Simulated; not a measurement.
A structure of ScF3 relaxed with PBEsol (plane waves to 420 eV, PAW, scalar-relativistic); single points at other levels follow on the same geometry (PAW; HSE06 at 420 eV on a 6×6×6 k-mesh; no spin-orbit coupling). Space group Pm-3m (No. 221).

```xyz
4
Lattice="4.0203 0.0000 0.0000 0.0000 4.0203 0.0000 0.0000 0.0000 4.0203" Properties=species:S:1:pos:R:3 pbc="T T T"
Sc     0.0000     0.0000     0.0000
F      2.0102     0.0000     0.0000
F      0.0000     2.0102     0.0000
F      0.0000     0.0000     2.0102
```

| level | gap (eV) | kind | conduction minimum |
|---|---|---|---|
| PBEsol | 6.26 | indirect | Γ |
| HSE06 | (withheld) | – | (withheld) |

Fill in the missing entries.


- HSE06, gap (eV): 8.84
- HSE06, conduction minimum: Γ

HSE06 gaps come from a coarse mesh plus a few chosen points, so they may be too large. No spin polarisation in the result.

It was reached from a disturbed copy of a Pm-3m (No. 221) cell (ReO3 type), against which it lies under 1 meV/atom.
